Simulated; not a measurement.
An elastic tensor (GPa, Voigt order, standard axes) from the unnamed program at the PBEsol level (PAW):

```
      1     2     3     4     5     6
-  ----  ----  ----  ----  ----  ----
1  89.1  53.2  53.2   0.0   0.0   0.0
2  53.2  89.1  53.2   0.0   0.0   0.0
3  53.2  53.2  89.1   0.0   0.0   0.0
4   0.0   0.0   0.0  39.7   0.0   0.0
5   0.0   0.0   0.0   0.0  39.7   0.0
6   0.0   0.0   0.0   0.0   0.0  39.7
```

### Question
Which of these materials gives this?
A. ZnSe, zinc blende
B. CdTe, zinc blende
C. SiC, zinc blende
D. GaN, zinc blende

### Answer
A, ZnSe, zinc blende

Space group F-43m (zinc blende). Symmetry was held in the PBEsol relaxation.

Potentials: the earlier of the program's two PAW sets. The files were generated under PBE; for other functionals the program regenerates the frozen cores, and for LDA and PBEsol the local potential too.
